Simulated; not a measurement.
**Two-dimensional TiW2C2O2, first-principles data**

TiW2C2O2:
```
CELL_PARAMETERS angstrom
      2.92622     0.00000     0.00000
     -1.46311     2.53418     0.00000
      0.00000     0.00000    41.00000
ATOMIC_POSITIONS crystal
  O  0.66667 0.33333 0.40751
  W  0.33333 0.66667 0.43679
  C  0.66667 0.33333 0.46852
  Ti 0.00000 0.00000 0.50000
  C  0.33333 0.66667 0.53148
  W  0.66667 0.33333 0.56321
  O  0.33333 0.66667 0.59249
```
The layer is periodic in x and y and isolated along z.

Method: the unnamed program at the r²SCAN+D4 level (PAW). Lattice and atoms are relaxed at this level; other levels are named.

Structure:

```
Quantity                                    Result
-------------------------------------  -----------
In-plane lattice                       a = 2.926 Å
Distance between the outermost nuclei       7.58 Å
```

Electronic structure:

```
Item                                                                     Value
----------------------------  ------------------------------------------------
Electronic character          no gap, with almost no states at the Fermi level
Work function                                                          6.85 eV
Gap with spin–orbit coupling                about 0.15 eV on the mesh and path
```

Charges:

```
Item                                          Result
-------------  -------------------------------------
Bader charges  O -1.08, W +1.88, C -1.71, Ti +1.82 e
```

Space group P-3m1 (ordered double-metal MXene-type). The layer was typed in or built on a layer type; whether it exists free-standing was not checked. The r²SCAN+D4 relaxation kept the symmetry of its start; its stability against distortions is not shown here. No spin polarisation was allowed. No Hubbard U is applied. Without spin polarisation and U, an open-shell compound can come out a false metal. Scalar-relativistic: spin–orbit coupling is off unless named, which matters more the heavier the elements.

Potentials: the later of the program's two PAW sets.
